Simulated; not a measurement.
An input:

Input:
```yaml
crystal:
  lattice:
    - [4.0117579235, 0.0, 0.0]
    - [0.0, 4.0117579235, 0.0]
    - [0.0, 0.0, 7.02714884]
  atoms:
    - { symbol: In, position: [0.5, 0.5, 0.0] }
    - { symbol: As, position: [0.0, 0.0, 0.5] }
    - { symbol: Pd, position: [0.0, 0.5, 0.2881003098] }
    - { symbol: Pd, position: [0.0, 0.5, 0.7118996902] }
    - { symbol: Pd, position: [0.5, 0.0, 0.2881003098] }
    - { symbol: Pd, position: [0.5, 0.0, 0.7118996902] }
    - { symbol: Pd, position: [0.0, 0.0, 0.0] }
kpoints:
  mp_grid: { grid: [10, 10, 6] }
hamiltonian:
  xc: r2scan
  pseudopotentials: { kind: paw }
scf:
  occupations: { method: gaussian, width: 0.05 }
relax:
  f_tol: 0.01
  max_steps: 60
  cell: { stress_tol: 0.015 }
output: { eigenvalues: true }
```

Problem. How many symmetry operations and irreducible k-points will the run report?

Solution. 16 operations, 84 of 600 k-points.

Problem. With a cutoff of 500 eV, how many plane waves at Γ?

Solution. 2937.

It took roughly 6 core-minutes on shared server cores.

Space group P4/mmm. The workflow started from a Materials Project entry (that database holds measured and hypothetical structures alike); the Crystallography Open Database copy checked does not list it. Its standing as an ambient phase is unchecked. Symmetry was held in the r²SCAN relaxation; its stability against distortions is not shown here. The run is not spin-polarised.

Potentials: the later of the program's two PAW sets.

The program is a plane-wave DFT code.
